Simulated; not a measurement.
In PBEsol (plane waves, PAW), AlNi in the cubic phase (Fd-3m; Ni on 8b, Al on 8a) relaxes to a = 5.781 Å. Its formation energy from the elements is -0.34 eV/atom, with no fitted shifts.

Electronic character: metallic (no gap). The magnetic state found is non-magnetic (starting moments vanished).

An equation-of-state fit gives a bulk modulus of 160 GPa. The relaxed-ion elastic constants in GPa are C11 = 131, C12 = 174, C44 = 112. The highest mode at Γ lies at 49.0 meV.

The start of the workflow was typed in or built on a structure type; neither database checked (COD, Materials Project) lists it. It is not the phase usual at ambient conditions (space group No. 221). The PBEsol relaxation kept the symmetry of its start. At this level the phase is mechanically unstable. The workflow began spin-polarised and lost its moments. As this level gives no gap, shear constants depend on the k-mesh and smearing (Fermi–Dirac, 0.1 eV here). The references are the lowest solids computed at this level, not always the standard phases.

Potentials: the earlier of the program's two PAW sets. The files were generated under PBE; for other functionals the program regenerates the frozen cores, and for LDA and PBEsol the local potential too.
